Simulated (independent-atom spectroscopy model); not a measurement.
X-ray reflectivity of Be / Ru / Si

Simulated: specular X-ray reflectivity by Parratt recursion with Névot-Croce roughness and Henke factors; no beam divergence or background; θ is the grazing angle of incidence, not 2θ. Photon energy 8047.8 eV; layers from the top.

```
layer  density (g/cm³)  thickness (nm)  roughness of its top (nm)
   Be              1.8            4.15                        0.4
   Ru             10.6             1.7                       0.13
   Si             2.33       substrate                        0.1
```

```
θ (°)  log₁₀ R
  0.1    -0.01
 0.15    -0.02
  0.2    -0.04
 0.25    -0.37
  0.3    -0.63
 0.35    -0.85
  0.4    -1.05
 0.45    -1.23
  0.5    -1.41
 0.55    -1.57
  0.6    -1.71
 0.65    -1.83
  0.7    -1.92
 0.75    -1.99
  0.8    -2.04
 0.85    -2.08
  0.9    -2.12
 0.95    -2.16
    1    -2.20
 1.05    -2.25
  1.1    -2.31
 1.15    -2.38
  1.2    -2.45
 1.25    -2.53
  1.3    -2.62
 1.35    -2.71
  1.4    -2.81
 1.45    -2.90
  1.5    -2.99
 1.55    -3.07
  1.6    -3.14
 1.65    -3.21
  1.7    -3.27
 1.75    -3.33
  1.8    -3.39
 1.85    -3.45
  1.9    -3.52
 1.95    -3.60
    2    -3.69
 2.05    -3.79
  2.1    -3.91
 2.15    -4.04
  2.2    -4.19
 2.25    -4.36
  2.3    -4.55
 2.35    -4.77
  2.4    -5.02
 2.45    -5.31
  2.5    -5.68
 2.55    -6.20
```

The reflectivity stays below one half from 0.25° on. Away from its ends the grid shows no minima deeper than 0.02 in log₁₀ R, and log₁₀ R is -6.2 at 2.55°.
